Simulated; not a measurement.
# Two states of MnCl$_{2}$

```
Mn Cl
1.0
     5.88641    0.00000    0.00000
     0.00000    5.88641    0.00000
     0.00000    0.00000    3.86944
Mn Cl
2 4
Direct
  0.00000 0.00000 0.00000
  0.50000 0.50000 0.50000
  0.30400 0.30400 0.00000
  0.69600 0.69600 0.00000
  0.80400 0.19600 0.50000
  0.19600 0.80400 0.50000
```

Level: r2SCAN; 500 eV; 4×4×6 Γ-centred mesh; fermi-dirac occupations (width 0.1 eV); the program, fixed geometry.

State A: Mn1 up, Mn2 up (collinear spin). State B: Mn1 up, Mn2 down (collinear spin).

Question: Which state is lower, and how do they differ?

Answer: State B is lower by 17.8 meV an atom at zero smearing.

```
state  free energy (meV/atom)  largest moment in a small sphere (μB)  net moment (μB/cell)  gap on mesh (eV)  pressure (GPa)  largest force (eV/Å)
    A                    17.8                                   4.47                 10.00              2.49             0.7                  0.07
    B                     0.0                                   4.43                  0.00              3.10             0.0                  0.11
```

Origin: a known structure type with other elements, at an estimated volume, so it need not be a known compound.

Cost: of two timed runs behind this (inputs of 6 atoms), the shorter took 1.8 min of wall time and the longer 2.5 min, on one thread (processor not recorded). The program was a development build.
